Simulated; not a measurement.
CsCaH3:
```xyz
5
Lattice="4.6235 0.0000 0.0000 0.0000 4.6235 0.0000 0.0000 0.0000 4.6235" Properties=species:S:1:pos:R:3 pbc="T T T"
Cs     0.0000     0.0000     0.0000
Ca     2.3117     2.3117     2.3117
H      2.3117     0.0000     2.3117
H      0.0000     2.3117     2.3117
H      2.3117     2.3117     0.0000
```

Relaxed with PBE. Special points in fractions of this cell's reciprocal vectors: Γ (0.000, 0.000, 0.000); X (0.000, 0.500, 0.000); M (0.500, 0.500, 0.000); R (0.500, 0.500, 0.500).

Problem. List the band energies nearest the valence-band maximum at these points for PBE in a plane-wave PAW code.

Solution. In eV from the valence-band maximum; about four levels below and three above (degenerate sets whole), none deeper than 8.9 eV; points with the same levels are listed once.

| k | below | above |
|---|---|---|
| Γ | -6.82 -6.82 -6.82 -2.65 -0.62 -0.62 | 5.66 5.66 5.66 |
| X | -6.78 -6.78 -1.17 -0.80 -0.38 | 4.99 5.44 5.44 |
| M | -6.74 -1.40 0.00 0.00 | 3.16 4.53 4.53 |
| R | -7.10 -7.10 -7.10 -0.56 -0.56 -0.56 | 4.76 4.76 4.76 |

Space group Pm-3m (cubic perovskite). The workflow started from a Materials Project entry (that database holds measured and hypothetical structures alike); the Crystallography Open Database copy checked does not list it. Whether it is the stable phase at ambient conditions was not checked. The cell was relaxed with PBE under the symmetry of its start; its stability against distortions is not shown here. Spin–orbit coupling is left out wherever it is not named.

Potentials: the later of the program's two PAW sets.
